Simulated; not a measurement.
Input file for the program:

Input:
```yaml
crystal:
  lattice:
    - [3.0660710283, 0.0, 0.0]
    - [-1.5330355142, 2.6552954003, 0.0]
    - [0.0, 0.0, 9.9195918782]
  atoms:
    - { symbol: Li, position: [0.0, 0.0, 0.0] }
    - { symbol: Li, position: [0.0, 0.0, 0.5] }
    - { symbol: Li, position: [0.3333333333, 0.6666666667, 0.25] }
    - { symbol: Li, position: [0.6666666667, 0.3333333333, 0.75] }
kpoints:
  mp_grid: { grid: [15, 15, 4] }
basis: { xc_grid: 2 }
hamiltonian:
  xc: pbesol
  pseudopotentials: { kind: paw }
scf:
  occupations: { method: gaussian, width: 0.1 }
relax:
  f_tol: 0.01
  max_steps: 60
  cell: { stress_tol: 0.008 }
output: { eigenvalues: true }
```

Output (shortened):

```
Pseudopotential: Li, paw, valence charge 3
Functional definition: PBEsol
Crystal: 4 atoms, lattice volume = 80.759 Å³
Basis set: ecut = 420 eV, 1593 PW (Γ), exchange–correlation on 48×48×144 points (8 copies of the dense FFT grid, shifted against one another)
Bands: 10, of which v1, the nominal top of the filled ones, is band 6 counted from 1 (5 counted from 0)
Symmetry: 24 space group operations
Space group: P63/mmc (ITA 194), of the structure as read, at distance tolerance 4.3e-5 Å
k-points: 81 of 900
SCF iter   1: F=—  HF=-812.001599 eV  |F-HF|=—  |Δ(HF+E_count)|=         —  Δρ=1.49e-3  dr2=6.12e-4  ethr=1.77e-3  ⟨swp⟩=4.0  Hψ=4470  notcnv=0
preconditioner: auto → none
SCF iter   2: F=—  HF=-811.999446 eV  |F-HF|=—  |Δ(HF+E_count)|=   2.15e-3  Δρ=6.70e-4  dr2=1.51e-4  ethr=5.10e-6  ⟨swp⟩=2.0  Hψ=1836  notcnv=0
SCF iter   3: F=—  HF=-811.999052 eV  |F-HF|=—  |Δ(HF+E_count)|=   3.94e-4  Δρ=4.30e-5  dr2=3.09e-6  ethr=1.26e-6  ⟨swp⟩=2.0  Hψ=1281  notcnv=0
SCF iter   4: F=—  HF=-811.999049 eV  |F-HF|=—  |Δ(HF+E_count)|=   3.36e-6  Δρ=1.72e-5  dr2=5.32e-7  ethr=2.57e-8  ⟨swp⟩=1.9  Hψ=910  notcnv=0
iter 5 did not close the SCF: its close was put off for the readings that it lacked (scf_convergence_deferred on its scf_iter line)
SCF iter   5: F=-811.999049 eV  HF=-811.999049 eV  |F-HF|=3.07e-8  |Δ(HF+E_count)|=   1.53e-9  Δρ=7.55e-6  dr2=9.35e-8  ethr=4.43e-9  ⟨swp⟩=1.0  Hψ=789  notcnv=0
SCF iter   6: F=-811.999049 eV  HF=-811.999049 eV  |F-HF|=1.25e-9  |Δ(HF+E_count)|=   3.28e-9  Δρ=1.63e-6  dr2=4.10e-9  ethr=7.79e-10  ⟨swp⟩=2.3  Hψ=2602  notcnv=0
SCF 1 converged in 6 iterations: F = -811.999049 eV  dr2 = 4.10e-9
relax step   1: F+E_penalty+E_count = -811.99904888 eV  Δ(F+E_penalty+E_count) = +0.000e0 eV  max|allowed force component| = 1.417e-17 eV/Å  Δτ_max = 0.0000 Å  P = +0.007 GPa  Ω = 80.759 Å³  (6 SCF iters, dr2 threshold 1.00e-7 eV, accepted)
Crystal: 4 atoms, lattice volume = 80.781 Å³
Basis set: ecut = 420 eV, 1569 PW (Γ), exchange–correlation on 48×48×144 points (8 copies of the dense FFT grid, shifted against one another)
iter 1 solved again at ethr=3.10e-8 eV; its pass at ethr=3.10e-3 eV (dr2=3.72e-6 eV) is discarded
SCF iter   1: F=—  HF=-811.999443 eV  |F-HF|=—  |Δ(HF+E_count)|=         —  Δρ=5.12e-5  dr2=2.94e-6  ethr=3.10e-8  ⟨swp⟩=2.0  Hψ=6206  notcnv=0
preconditioner: auto → none
SCF iter   2: F=—  HF=-811.999439 eV  |F-HF|=—  |Δ(HF+E_count)|=   4.69e-6  Δρ=2.62e-5  dr2=7.68e-7  ethr=2.45e-8  ⟨swp⟩=1.0  Hψ=810  notcnv=0
SCF iter   3: F=-811.999439 eV  HF=-811.999439 eV  |F-HF|=1.15e-8  |Δ(HF+E_count)|=   1.49e-7  Δρ=2.04e-6  dr2=1.73e-8  ethr=7.41e-10  ⟨swp⟩=2.4  Hψ=2506  notcnv=0
SCF 2 converged in 3 iterations: F = -811.999439 eV  dr2 = 1.73e-8
relax step   2: F+E_penalty+E_count = -811.99943884 eV  Δ(F+E_penalty+E_count) = -3.900e-4 eV  max|allowed force component| = 1.330e-17 eV/Å  Δτ_max = 0.0000 Å  P = +0.002 GPa  Ω = 80.781 Å³  energy of the carried Pulay correction = -4.898e-7 eV  (3 SCF …
Crystal: 4 atoms, lattice volume = 80.778 Å³
iter 1 solved again at ethr=1.04e-7 eV; its pass at ethr=3.10e-3 eV (dr2=1.25e-5 eV) is discarded
SCF iter   1: F=—  HF=-811.999705 eV  |F-HF|=—  |Δ(HF+E_count)|=         —  Δρ=9.19e-5  dr2=9.56e-6  ethr=1.04e-7  ⟨swp⟩=2.0  Hψ=6285  notcnv=0
preconditioner: auto → none
SCF iter   2: F=—  HF=-811.999698 eV  |F-HF|=—  |Δ(HF+E_count)|=   7.78e-6  Δρ=4.72e-5  dr2=2.52e-6  ethr=7.96e-8  ⟨swp⟩=1.0  Hψ=810  notcnv=0
SCF iter   3: F=—  HF=-811.999698 eV  |F-HF|=—  |Δ(HF+E_count)|=   4.92e-7  Δρ=4.47e-6  dr2=8.64e-8  ethr=2.10e-8  ⟨swp⟩=1.0  Hψ=810  notcnv=0
SCF iter   4: F=-811.999698 eV  HF=-811.999698 eV  |F-HF|=4.14e-11  |Δ(HF+E_count)|=   2.58e-8  Δρ=2.79e-7  dr2=2.15e-11  ethr=3.25e-10  ⟨swp⟩=3.3  Hψ=2184  notcnv=0
SCF 3 converged in 4 iterations: F = -811.999698 eV  dr2 = 2.15e-11
relax step   3: F+E_penalty+E_count = -811.99969802 eV  Δ(F+E_penalty+E_count) = -2.592e-4 eV  max|allowed force component| = 1.330e-17 eV/Å  Δτ_max = 0.0000 Å  P = +0.001 GPa  Ω = 80.778 Å³  energy of the carried Pulay correction = -4.466e-7 eV  (4 SCF …
Crystal: 4 atoms, lattice volume = 80.785 Å³
iter 1 solved again at ethr=2.02e-9 eV; its pass at ethr=3.10e-3 eV (dr2=2.43e-7 eV) is discarded
SCF iter   1: F=—  HF=-811.999720 eV  |F-HF|=—  |Δ(HF+E_count)|=         —  Δρ=1.26e-5  dr2=1.78e-7  ethr=2.02e-9  ⟨swp⟩=2.0  Hψ=6272  notcnv=0
preconditioner: auto → none
SCF iter   2: F=—  HF=-811.999711 eV  |F-HF|=—  |Δ(HF+E_count)|=   8.46e-6  Δρ=6.77e-6  dr2=5.14e-8  ethr=1.49e-9  ⟨swp⟩=2.0  Hψ=1070  notcnv=0
SCF iter   3: F=-811.999711 eV  HF=-811.999711 eV  |F-HF|=1.58e-10  |Δ(HF+E_count)|=   9.42e-9  Δρ=4.60e-7  dr2=4.44e-10  ethr=1.67e-11  ⟨swp⟩=2.8  Hψ=2643  notcnv=0
SCF 4 converged in 3 iterations: F = -811.999711 eV  dr2 = 4.44e-10
relax step   4: F+E_penalty+E_count = -811.99971107 eV  Δ(F+E_penalty+E_count) = -1.304e-5 eV  max|allowed force component| = 6.361e-18 eV/Å  Δτ_max = 0.0000 Å  P = +0.000 GPa  Ω = 80.785 Å³  energy of the carried Pulay correction = -5.971e-7 eV  (3 SCF …
Crystal: 4 atoms, lattice volume = 80.785 Å³
iter 1 solved again at ethr=6.14e-10 eV; its pass at ethr=3.10e-3 eV (dr2=7.37e-8 eV) is discarded
SCF iter   1: F=—  HF=-811.999723 eV  |F-HF|=—  |Δ(HF+E_count)|=         —  Δρ=2.09e-5  dr2=8.55e-9  ethr=6.14e-10  ⟨swp⟩=3.3  Hψ=7020  notcnv=0
preconditioner: auto → none
SCF iter   2: F=—  HF=-811.999712 eV  |F-HF|=—  |Δ(HF+E_count)|=   1.13e-5  Δρ=1.04e-5  dr2=1.97e-9  ethr=7.13e-11  ⟨swp⟩=2.0  Hψ=1326  notcnv=0
SCF iter   3: F=—  HF=-811.999711 eV  |F-HF|=—  |Δ(HF+E_count)|=   9.36e-7  Δρ=6.15e-7  dr2=7.69e-11  ethr=1.65e-11  ⟨swp⟩=2.6  Hψ=1261  notcnv=0
SCF iter   4: F=—  HF=-811.999711 eV  |F-HF|=—  |Δ(HF+E_count)|=   2.81e-9  Δρ=8.87e-8  dr2=5.15e-12  ethr=1.00e-12  ⟨swp⟩=1.8  Hψ=910  notcnv=0
SCF iter   5: F=-811.999711 eV  HF=-811.999711 eV  |F-HF|=2.50e-12  |Δ(HF+E_count)|=  3.30e-12  Δρ=5.40e-8  dr2=9.76e-13  ethr=1.00e-12  ⟨swp⟩=3.7  Hψ=2378  notcnv=0
SCF 5 converged in 5 iterations: F = -811.999711 eV  dr2 = 9.76e-13
relax step   5: F+E_penalty+E_count = -811.99971116 eV  Δ(F+E_penalty+E_count) = -9.310e-8 eV  max|allowed force component| = 1.099e-17 eV/Å  Δτ_max = 0.0000 Å  P = +0.000 GPa  Ω = 80.785 Å³  stress off target by 4.52e-3 GPa  SCF on the basis re-selected at …
basis re-selected at this cell: Δ(F+E_penalty+E_count) = -9.310e-8 eV, ΔP = +0.000 GPa vs the last step
the relaxation is at rest under the 24 symmetry operations that the run kept from its start: a minimum is not shown …
SCF converged after 5 iterations
Stability not checked: this state was not tested for a lower state beside it, because too few of the mixer's solves of this state at the end of the SCF gave a …
Free energy (F): -811.999711 eV
Harris-Foulkes:  -811.999711 eV  (|F-HF|=2.50e-12)
Internal energy: -811.989296 eV  (E = F + TS)
E sigma→0 (E₀):  -811.994504 eV
Entropy (-TS):   -0.010415 eV (-2.604 meV/atom)
Fermi energy:    1.038179 eV
--- Per-component energies (eV) ---
  E_band       = -360.451823
  E_kinetic    = 84.726176
  E_local      = -527.482928  (includes V_loc(G=0)·N_el)
  E_nonlocal   = -132.781951
  E_hartree    = 156.385567
  E_xc         = -39.583724
  E_vxc        = -51.250224  (∫ρ·V_xc dr)
  E_paw        = -78.359424  (= ΣΔE_a)
  E_vpaw       = -46.434058  (= ΣTr[D̂ρ^β])
  E_aug_tail   = 0.000031  (compensation charges beyond the density's cutoff)
  E_ewald      = -274.893044
  E_smearing   = -0.010415  (= −TS)
  E_closure    = 0.000000  (closes the sum)
  Σ components = -811.999711   (vs F -811.999711, Δ=0.00e0)
  [band-id]    e_kinetic+e_local+e_nonlocal+2·e_hartree+e_vxc+e_vpaw+e_augmentation_tail = -360.451820   (vs E_band -360.451823, Δ=3.16e-6)
--- Forces (eV/Å), atoms counted from 1 ---
  atom   1  Li     0.00000000     0.00000000     0.00000000
  atom   2  Li     0.00000000     0.00000000     0.00000000
  atom   3  Li     0.00000000     0.00000000     0.00000000
  atom   4  Li     0.00000000     0.00000000     0.00000000
  max |Σ_I F_I| component: 2.31e-18 eV/Å
--- Stress (GPa, compression-positive) ---
        0.002294       0.000000       0.000000
        0.000000       0.002294       0.000000
        0.000000       0.000000      -0.004523
  P = ⅓ Tr σ = 0.0000 GPa (0.000 kbar)
--- Band table (eV; the first three rows and the last of 81) ---
  k-point 0: bands = ["-44.8982", "-44.8890", "-44.8885", "-44.8792", "-2.5362", "-1.4277", "-1.4269", "0.9920", "3.9294", "8.9655"]
  k-point 1: bands = ["-44.8975", "-44.8924", "-44.8851", "-44.8800", "-2.4667", "-1.9110", "-0.8150", "0.6177", "4.4706", "7.2242"]
  k-point 2: bands = ["-44.8954", "-44.8954", "-44.8820", "-44.8820", "-2.2582", "-2.2582", "-0.1011", "-0.1011", "5.6877", "5.6877"]
  k-point 80: bands = ["-44.8744", "-44.8744", "-44.8739", "-44.8739", "2.6018", "2.6018", "3.2477", "3.2477", "3.5155", "3.5155"]
--- Relaxed structure (4 steps of the walk, 4 accepted, 1 SCFs on fresh bases) ---
  F+E_penalty+E_count = -811.99971116 eV   max|allowed force component| = 1.099e-17 eV/Å   (the final SCF, on the basis selected at the relaxed cell)
  cell:  # Å, volume = 80.7853 Å³
    - [3.0522726446018003, 2.8737689801402724e-11, 0.0]
    - [-1.5261363223257876, 2.643345649487102, 0.0]
    - [0.0, 0.0, 10.012792597463921]
  atoms:
    - { symbol: Li, position: [0.0, 0.0, 0.0] }
    - { symbol: Li, position: [0.0, 0.0, 0.49999999999999994] }
    - { symbol: Li, position: [0.3333333333333332, 0.6666666666666666, 0.24999999999999997] }
    - { symbol: Li, position: [0.6666666666666667, 0.3333333333333332, 0.7499999999999999] }
```

Cost: around 21 core-seconds (rough) on shared cores.

Space group P6_3/mmc (dhcp (α-La type)). The workflow started from a Materials Project entry (that database holds measured and hypothetical structures alike); the Crystallography Open Database files this formula in space group No. 194, but the cells were not matched. It is not the phase usual at ambient conditions (space group No. 229). The cell was relaxed with PBEsol under the symmetry of its start; its stability against distortions is not shown here.

Potentials: the later of the program's two PAW sets.

The program is a plane-wave DFT code.
